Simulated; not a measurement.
HfS in space group P-6m2 (No. 187; Hf on 1a, S on 1f), a = b = 3.3972 Å, c = 3.4533 Å, α = β = 90.00°, γ = 120.00°.

Relaxed with PBE.

**Question.** Which orbitals make up the states near the Fermi level at the PBE level (PAW)?

**Answer.** Within 0.5 eV of the Fermi level: Hf 5d 91 %. Projections are on Löwdin-orthogonalised atomic valence shells; empty p or d shells of many metals are not among them.

**Question.** Tabulate the density of states.

**Answer.** States/eV per cell of 2 atoms, in 0.25 eV bins, energy from the Fermi level.

| E (eV) | total | Hf 5d | S 3p | Hf 6s |
|---|---|---|---|---|
| -7.85 | 0.62 | 0.12 | 0.39 | 0.08 |
| -7.60 | 1.05 | 0.22 | 0.66 | 0.13 |
| -7.35 | 1.36 | 0.29 | 0.87 | 0.15 |
| -7.10 | 2.13 | 0.52 | 1.38 | 0.17 |
| -6.85 | 1.16 | 0.27 | 0.75 | 0.09 |
| -6.60 | 1.02 | 0.23 | 0.70 | 0.05 |
| -6.35 | 1.13 | 0.24 | 0.80 | 0.04 |
| -6.10 | 1.23 | 0.25 | 0.90 | 0.03 |
| -5.85 | 1.33 | 0.28 | 0.96 | 0.03 |
| -5.60 | 1.37 | 0.31 | 0.98 | 0.03 |
| -5.35 | 1.62 | 0.36 | 1.18 | 0.03 |
| -5.10 | 2.57 | 0.61 | 1.88 | 0.02 |
| -4.85 | 1.71 | 0.40 | 1.26 | 0.01 |
| -4.60 | 1.39 | 0.30 | 1.05 | 0.01 |
| -4.35 | 1.30 | 0.27 | 0.99 | 0.01 |
| -4.10 | 1.48 | 0.30 | 1.15 | 0.00 |
| -3.85 | 1.04 | 0.22 | 0.80 | 0.00 |
| -3.60 | 0.07 | 0.02 | 0.05 | 0.00 |
| -3.35 | 0.00 | 0.00 | 0.00 | 0.00 |
| -3.10 | 0.00 | 0.00 | 0.00 | 0.00 |
| -2.85 | 0.03 | 0.02 | 0.00 | 0.00 |
| -2.60 | 0.07 | 0.06 | 0.01 | 0.00 |
| -2.35 | 0.21 | 0.18 | 0.01 | 0.01 |
| -2.10 | 0.45 | 0.38 | 0.03 | 0.01 |
| -1.85 | 0.55 | 0.47 | 0.04 | 0.02 |
| -1.60 | 0.69 | 0.58 | 0.05 | 0.02 |
| -1.35 | 2.27 | 1.76 | 0.13 | 0.23 |
| -1.10 | 1.84 | 1.44 | 0.12 | 0.14 |
| -0.85 | 0.98 | 0.81 | 0.04 | 0.05 |
| -0.60 | 0.63 | 0.55 | 0.02 | 0.02 |
| -0.35 | 0.20 | 0.18 | 0.01 | 0.00 |
| -0.10 | 0.10 | 0.09 | 0.00 | 0.00 |
| 0.15 | 0.17 | 0.16 | 0.00 | 0.00 |
| 0.40 | 0.51 | 0.46 | 0.02 | 0.00 |
| 0.65 | 0.96 | 0.82 | 0.06 | 0.01 |
| 0.90 | 1.12 | 0.92 | 0.08 | 0.02 |
| 1.15 | 1.37 | 1.07 | 0.11 | 0.04 |
| 1.40 | 1.80 | 1.35 | 0.15 | 0.07 |
| 1.65 | 1.96 | 1.44 | 0.16 | 0.09 |
| 1.90 | 1.77 | 1.26 | 0.15 | 0.08 |
| 2.15 | 1.57 | 1.09 | 0.13 | 0.07 |
| 2.40 | 1.66 | 1.11 | 0.15 | 0.08 |
| 2.65 | 1.88 | 1.19 | 0.17 | 0.15 |
| 2.90 | 2.32 | 1.45 | 0.22 | 0.22 |
| 3.15 | 2.62 | 1.73 | 0.31 | 0.17 |
| 3.40 | 2.08 | 1.43 | 0.28 | 0.10 |
| 3.65 | 2.01 | 1.38 | 0.25 | 0.13 |
| 3.90 | 2.10 | 1.44 | 0.26 | 0.17 |
| 4.15 | 1.47 | 0.99 | 0.22 | 0.12 |
| 4.40 | 1.72 | 1.02 | 0.26 | 0.24 |
| 4.65 | 1.81 | 1.00 | 0.28 | 0.29 |

The workflow started from a Materials Project entry (that database holds measured and hypothetical structures alike); the Crystallography Open Database copy checked does not list it. Whether it is the stable phase at ambient conditions was not checked. The cell was relaxed with PBE under the symmetry of its start; whether a distortion lowers the energy is not shown. No spin polarisation was allowed. A small band overlap can be real or an error of a semilocal functional. Scalar-relativistic: spin–orbit coupling is off unless named, which matters more the heavier the elements.

Potentials: the earlier of the program's two PAW sets.
